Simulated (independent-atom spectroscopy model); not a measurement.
Simulated: specular X-ray reflectivity by Parratt recursion with Névot-Croce roughness and Henke factors; no beam divergence or background; θ is the grazing angle of incidence, not 2θ. Photon energy 8047.8 eV (λ = 1.5406 Å).

Problem. A film of Sn lies on InP (density 4.81 g/cm³, roughness 0.13 nm). What thickness, density and surface roughness give this curve?

(θ (°), log₁₀ R): (0.100, -0.03), (0.150, -0.04), (0.200, -0.07), (0.250, -0.09), (0.300, -0.15), (0.350, -0.32), (0.400, -0.96), (0.450, -1.18), (0.500, -1.44), (0.550, -1.99), (0.600, -1.89), (0.650, -1.98), (0.700, -2.45), (0.750, -2.58), (0.800, -2.41), (0.850, -2.61), (0.900, -3.09), (0.950, -3.00), (1.000, -2.85), (1.050, -3.08), (1.100, -3.57), (1.150, -3.38), (1.200, -3.23), (1.250, -3.46), (1.300, -3.97), (1.350, -3.75), (1.400, -3.56), (1.450, -3.78), (1.500, -4.34), (1.550, -4.10), (1.600, -3.87), (1.650, -4.06), (1.700, -4.67), (1.750, -4.45), (1.800, -4.16), (1.850, -4.31), (1.900, -4.95), (1.950, -4.83), (2.000, -4.44), (2.050, -4.54), (2.100, -5.17), (2.150, -5.23), (2.200, -4.72), (2.250, -4.75), (2.300, -5.35), (2.350, -5.69), (2.400, -5.00), (2.450, -4.96), (2.500, -5.49), (2.550, -6.26)

Solution. The curve was made with thickness 21.1 nm, density 7.14 g/cm³ and roughness 0.4 nm. In a fit the fringe spacing fixes the thickness, the fringe contrast, and the critical angle where the film's is the higher one, the density, and the decay at high angle the roughness. Three successive clear minima on this grid, from 1.9° to 2.35°, give λ/(2Δsin θ) ≈ 20 nm without a refraction correction.
